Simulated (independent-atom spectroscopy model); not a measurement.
X-ray reflectivity of C / MgO

Simulated: specular X-ray reflectivity by Parratt recursion with Névot-Croce roughness and Henke factors; no beam divergence or background; θ is the grazing angle of incidence, not 2θ. Photon energy 6930.3 eV; layers from the top.

```
layer  density (g/cm³)  thickness (nm)  roughness of its top (nm)
    C             2.04            3.73                       0.18
  MgO             3.58       substrate                       0.44
```

| θ (°) | log₁₀ R |
| --- | --- |
| 0.1 | 0.00 |
| 0.15 | 0.00 |
| 0.2 | -0.01 |
| 0.25 | -0.01 |
| 0.3 | -0.03 |
| 0.35 | -0.86 |
| 0.4 | -1.44 |
| 0.45 | -1.88 |
| 0.5 | -2.29 |
| 0.55 | -2.70 |
| 0.6 | -3.14 |
| 0.65 | -3.65 |
| 0.7 | -4.26 |
| 0.75 | -4.47 |
| 0.8 | -4.15 |
| 0.85 | -3.91 |
| 0.9 | -3.77 |
| 0.95 | -3.68 |
| 1 | -3.63 |
| 1.05 | -3.61 |
| 1.1 | -3.61 |
| 1.15 | -3.63 |
| 1.2 | -3.65 |
| 1.25 | -3.69 |
| 1.3 | -3.74 |
| 1.35 | -3.80 |
| 1.4 | -3.87 |
| 1.45 | -3.94 |
| 1.5 | -4.03 |
| 1.55 | -4.12 |
| 1.6 | -4.23 |
| 1.65 | -4.34 |
| 1.7 | -4.47 |
| 1.75 | -4.61 |
| 1.8 | -4.76 |
| 1.85 | -4.92 |
| 1.9 | -5.10 |
| 1.95 | -5.27 |
| 2 | -5.43 |
| 2.05 | -5.54 |

The reflectivity stays below one half from 0.35° on. Away from its ends the grid shows 1 minimum deeper than 0.02 in log₁₀ R, and log₁₀ R is -5.5 at 2.05°.
